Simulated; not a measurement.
MgS in Fm-3m

Space group Fm-3m (No. 225); a = b = c = 5.2298 Å, α = β = γ = 90.00°

| atom | site | symmetry | x | y | z |
|---|---|---|---|---|---|
| Mg | 4a | m-3m | 0.0000 | 0.0000 | 0.0000 |
| S | 4b | m-3m | 0.5000 | 0.5000 | 0.5000 |

All S atoms are moved by 0.15 Å along [111], the rest is kept.

Task: Give the symmetry of the changed crystal and its independent sites.

Result: Trigonal, point group 3m (order 6, from 48), Pearson symbol hR2. Geometry alone; nothing is said of energy. Sites in one of the equivalent settings:

Space group R3m, hexagonal axes (No. 160); a = b = 3.6980 Å, c = 9.0582 Å, α = β = 90.00°, γ = 120.00°

| atom | site | symmetry | x | y | z |
|---|---|---|---|---|---|
| Mg | 3a | 3m | 0.0000 | 0.0000 | 0.0000 |
| S | 3a | 3m | 0.0000 | 0.0000 | 0.4834 |

The structure was relaxed: PBE, not spin-polarised, no dispersion term. The cell is a decorated prototype, which may or may not be a known phase. Worked out with spglib and pymatgen to 0.01 Å.
